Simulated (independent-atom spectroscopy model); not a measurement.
# X-ray reflectivity of Be / GaN

Calculated: specular X-ray reflectivity by Parratt recursion with Névot-Croce roughness and Henke factors; no beam divergence or background; θ is the grazing angle of incidence, not 2θ. Photon energy 8047.8 eV; layers from the top.

```
layer  density (g/cm³)  thickness (nm)  roughness of its top (nm)
   Be             1.77            4.78                       0.42
  GaN             6.15       substrate                       0.38
```

```csv
θ (°),log₁₀ R
0.1,0.00
0.15,0.00
0.2,-0.01
0.25,-0.02
0.3,-0.03
0.35,-0.60
0.4,-1.36
0.45,-1.85
0.5,-2.21
0.55,-2.43
0.6,-2.56
0.65,-2.62
0.7,-2.67
0.75,-2.73
0.8,-2.79
0.85,-2.87
0.9,-2.96
0.95,-3.06
1,-3.18
1.05,-3.32
1.1,-3.47
1.15,-3.64
1.2,-3.84
1.25,-4.04
1.3,-4.26
1.35,-4.46
1.4,-4.59
1.45,-4.62
1.5,-4.60
1.55,-4.55
1.6,-4.51
1.65,-4.49
1.7,-4.48
1.75,-4.50
1.8,-4.54
1.85,-4.60
1.9,-4.68
1.95,-4.78
2,-4.89
2.05,-5.03
2.1,-5.19
2.15,-5.36
2.2,-5.54
2.25,-5.71
2.3,-5.84
2.35,-5.90
2.4,-5.89
2.45,-5.85
2.5,-5.81
2.55,-5.78
```

The reflectivity stays below one half from 0.35° on. Away from its ends the grid shows 2 minima deeper than 0.02 in log₁₀ R, and log₁₀ R is -5.8 at 2.55°.
